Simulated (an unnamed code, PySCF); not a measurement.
**What different calculations give for H2Ga+ (SMILES [GaH2+])**

**Molecular properties.** Highest occupied level: -16.45 eV (B3LYP/def2-TZVPD, PySCF) [1]. Highest occupied level: -19.60 eV (HF/def2-TZVPD, PySCF) [1]. Highest occupied level: -15.40 eV (PBE/def2-TZVPD, PySCF) [1]. Mean static polarisability: 19.9 bohr³ (B3LYP/def2-TZVPD, PySCF) [1]. Mean static polarisability: 19.2 bohr³ (HF/def2-TZVPD, PySCF) [1]. Mean static polarisability: 20.2 bohr³ (PBE/def2-TZVPD, PySCF) [1]. Orbital gap: 7.77 eV (B3LYP/def2-TZVPD, PySCF) [1]. Orbital gap: 14.34 eV (HF/def2-TZVPD, PySCF) [1]. Orbital gap: 6.16 eV (PBE/def2-TZVPD, PySCF) [1]. Vertical electron affinity (to the doublet; negative means unbound): 6.07 eV (CCSD(T)/CBS(aug-cc-pVTZ,aug-cc-pVQZ), the unnamed code) [2].

[1] gas phase, geometry B3LYP-D3(BJ)/def2-TZVPD. [2] geometry B3LYP-D3(BJ)/def2-TZVP (unnamed code). Frozen core, no spin-orbit coupling.

Each value carries the errors of the level beside it; levels differ from row to row.
